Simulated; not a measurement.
**Relaxation of Zr16Nb**

These are results of DFT PBE, scalar-relativistic, plane waves, PAW, not measurements. Settings: 420 eV cutoff, 3×3×3 k-mesh, Gaussian smearing of 0.10 eV, no spin polarisation.

What was changed: Nb after trading places with the vacancy, charge +0, atoms relaxed.


Spin polarisation was left out.

Command:

```bash
dft run input.yaml --threads 4 --pin off --max-ram 8192MiB --backend cpu --events-out ev --progress --plain --runs-dir out
```

Input:

```yaml
crystal:
  lattice:
    - [4.8517212588, -2.8011425748, 5.165465592]
    - [0.0, 5.6022851496, 5.165465592]
    - [-4.8517212588, -2.8011425747, 5.165465592]
  atoms:
    - { symbol: Nb, position: [0.6944444444, 0.3611111111, 0.6944444444] }
    - { symbol: Zr, position: [0.9722222222, 0.6388888889, 0.6388888889] }
    - { symbol: Zr, position: [0.6388888889, 0.3055555556, 0.3055555556] }
    - { symbol: Zr, position: [0.9722222222, 0.3055555556, 0.9722222222] }
    - { symbol: Zr, position: [0.3055555556, 0.6388888889, 0.3055555556] }
    - { symbol: Zr, position: [0.6388888889, 0.9722222222, 0.6388888889] }
    - { symbol: Zr, position: [0.9722222222, 0.9722222222, 0.3055555556] }
    - { symbol: Zr, position: [0.6388888889, 0.6388888889, 0.9722222222] }
    - { symbol: Zr, position: [0.3055555556, 0.9722222222, 0.9722222222] }
    - { symbol: Zr, position: [0.3611111111, 0.6944444444, 0.6944444444] }
    - { symbol: Zr, position: [0.0277777778, 0.3611111111, 0.3611111111] }
    - { symbol: Zr, position: [0.3611111111, 0.3611111111, 0.0277777778] }
    - { symbol: Zr, position: [0.6944444444, 0.6944444444, 0.3611111111] }
    - { symbol: Zr, position: [0.0277777778, 0.0277777778, 0.6944444444] }
    - { symbol: Zr, position: [0.3611111111, 0.0277777778, 0.3611111111] }
    - { symbol: Zr, position: [0.0277777778, 0.6944444444, 0.0277777778] }
    - { symbol: Zr, position: [0.6944444444, 0.0277777778, 0.0277777778] }
basis:
  ecutwfc: 420
  xc_grid: 2
kpoints:
  mp_grid: { grid: [3, 3, 3], shift: [0.0, 0.0, 0.0] }
hamiltonian:
  xc: pbe
scf:
  occupations: { method: gaussian, width: 0.1 }
output:
  forces: true
  stress: false
  eigenvalues: true
  write_density: true
  write_potential: true
  elf: true
  volumetric_format: npy
relax:
  adjacent_minimum: "off"
  f_tol: 0.02
  max_steps: 60
```

F is the free energy.

Steps:

```
step F − F(1) (eV) largest force component (eV/Å)
   1         0.0000                           0.460
   2        -0.0519                           0.369
   3        -0.1497                           0.111
   4        -0.1596                           0.017
   5        -0.1596                           0.017
```

Relaxed structure:

```yaml
crystal:
  lattice:
    - [4.85172, -2.80114, 5.16547]
    - [0.00000, 5.60229, 5.16547]
    - [-4.85172, -2.80114, 5.16547]
  atoms:
    - { symbol: Nb, position: [0.70560, 0.35687, 0.69020] }
    - { symbol: Zr, position: [0.96633, 0.63658, 0.64664] }
    - { symbol: Zr, position: [0.63018, 0.31095, 0.31500] }
    - { symbol: Zr, position: [0.96633, 0.31330, 0.96991] }
    - { symbol: Zr, position: [0.30693, 0.63715, 0.30144] }
    - { symbol: Zr, position: [0.63018, 0.98167, 0.64428] }
    - { symbol: Zr, position: [0.97376, 0.97622, 0.30955] }
    - { symbol: Zr, position: [0.63663, 0.63410, 0.96743] }
    - { symbol: Zr, position: [0.30693, 0.96811, 0.97048] }
    - { symbol: Zr, position: [0.36624, 0.68543, 0.68783] }
    - { symbol: Zr, position: [0.02779, 0.36067, 0.36464] }
    - { symbol: Zr, position: [0.36624, 0.35450, 0.01876] }
    - { symbol: Zr, position: [0.69571, 0.69180, 0.36853] }
    - { symbol: Zr, position: [0.02779, 0.03130, 0.69401] }
    - { symbol: Zr, position: [0.36150, 0.02630, 0.35964] }
    - { symbol: Zr, position: [0.03059, 0.69430, 0.02763] }
    - { symbol: Zr, position: [0.69571, 0.03519, 0.02514] }
```

The run converged. It took 120 s on 4 threads of Arm Neoverse V1, on a shared host, peak memory 1.5 GiB.